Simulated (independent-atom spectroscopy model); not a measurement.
Ion backscattering of TbRh₃C

Material: TbRh₃C, density 11.101 g/cm³ (from a DFT-relaxed cell). Simulated ion backscattering from a thin film (Rutherford cross sections with L'Ecuyer screening, mean atomic weights, no energy loss or resonances); ideal resolution, and atoms about as light as the ion give no peak.

Conditions: 1 MeV ⁴He ions, scattering angle 120°.

```csv
energy (keV),assignment,relative intensity,kinematic factor,cross section (b/sr)
352,C,0.53,0.3518,0.290
890,Rh,100.0,0.8898,18.3
927,Tb,68.9,0.9272,37.9
```

Question: How do the shares of the listed intensity compare with the atomic fractions?

Answer: Rh: 59.0 % of the intensity, 60.0 % of the atoms; Tb: 40.7 % of the intensity, 20.0 % of the atoms; C: 0.3 % of the intensity, 20.0 % of the atoms. The Rutherford cross section grows roughly as Z².
